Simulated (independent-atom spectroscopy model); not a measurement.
Simulated without chemical shifts from Dirac-Slater cross sections, dipole angular factors and TPP-2M paths; analyser transmission is flat. The TPP-2M gap parameter is set to 0, which shortens the paths if the solid is an insulator. At this photon energy non-dipole terms are ignored and TPP-2M is extrapolated. Listed are full shells bound by more than 14 eV, with kinetic energy above 150 eV and area above 1 % of the strongest (a doublet is listed only if both partners pass the cuts on binding and kinetic energy, and then whole if its stronger partner passes 1 %); Auger lines and the 2s levels of N, O and F are left out, and shallow levels are bands in real solids. Conditions: photon energy 2984.3 eV, 54.7° between source and analyser; density 5.995 g/cm³.

Task: Which composition gives this spectrum?

```
binding energy (eV)  relative intensity
               73.5                 6.4
               77.5                 7.7
               79.8                 5.5
               94.6                 3.1
              117.8                19.4
              122.2                15.4
              136.0                 2.8
              161.3                10.6
              172.4                 5.6
              232.3                 5.0
              385.0                47.1
              405.7                33.6
              609.5                29.5
              685.4                26.7
              720.5                12.7
              726.6                41.2
              740.5                29.0
              846.2                 9.7
             1003.0                39.9
             1071.0                20.2
             1211.0                14.6
             2389.0               100.0
             2485.0                62.9
```

In this model the signal per atom, relative to the largest, is 1.00 for the peak at 2389.0, 0.412 for the peak at 726.6, 0.0889 for the peak at 685.4.

A. CsTlF₃
B. Cs₃TlF₆
C. CsTlF₄
D. Cs₂Tl₂F

Result: A. Assignments: 73.5 Tl 5p3/2, 77.5 Cs 4d5/2, 79.8 Cs 4d3/2, 94.6 Tl 5p1/2, 117.8 Tl 4f7/2, 122.2 Tl 4f5/2, 136.0 Tl 5s, 161.3 Cs 4p3/2, 172.4 Cs 4p1/2, 232.3 Cs 4s, 385.0 Tl 4d5/2, 405.7 Tl 4d3/2, 609.5 Tl 4p3/2, 685.4 F 1s, 720.5 Tl 4p1/2, 726.6 Cs 3d5/2, 740.5 Cs 3d3/2, 846.2 Tl 4s, 1003.0 Cs 3p3/2, 1071.0 Cs 3p1/2, 1211.0 Cs 3s, 2389.0 Tl 3d5/2, 2485.0 Tl 3d3/2. Intensity over signal per atom gives Tl 100.0/1.00 ≈ 100, Cs 41.2/0.412 ≈ 100, F 26.7/0.0889 ≈ 300, in the ratio 1 : 1 : 3.
